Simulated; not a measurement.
Hf$_{2}$NTe$_{2}$:
```xyz
5
Lattice="3.4863 0.0000 0.0000 -1.7432 3.0193 0.0000 0.0000 0.0000 39.0000" Properties=species:S:1:pos:R:3 pbc="T T F"
Te     0.0000     2.0128    16.2878
Hf     1.7432     1.0064    18.3495
N      0.0000     0.0000    19.5000
Hf     0.0000     2.0128    20.6505
Te     1.7432     1.0064    22.7122
```
Free-standing layer in the xy plane with vacuum along z and no interaction between images.

Relaxed with r²SCAN+D4.

Q: All from r²SCAN+D4 in a plane-wave PAW code, unless another level is named. Give the electronic character.

A: metallic.

Q: Next, the gap with spin–orbit coupling?

A: none.

Q: Next, the work function?

A: 4.69 eV.

Space group P-3m1 (M2XT2 MXene (fcc sites)-type). The layer was typed in or built on a layer type; whether it exists free-standing was not checked. Symmetry was held in the r²SCAN+D4 relaxation; its stability against distortions is not shown here. The workflow began spin-polarised and lost its moments. Scalar-relativistic: spin–orbit coupling is off unless named, which matters more the heavier the elements.

Potentials: the later of the program's two PAW sets.
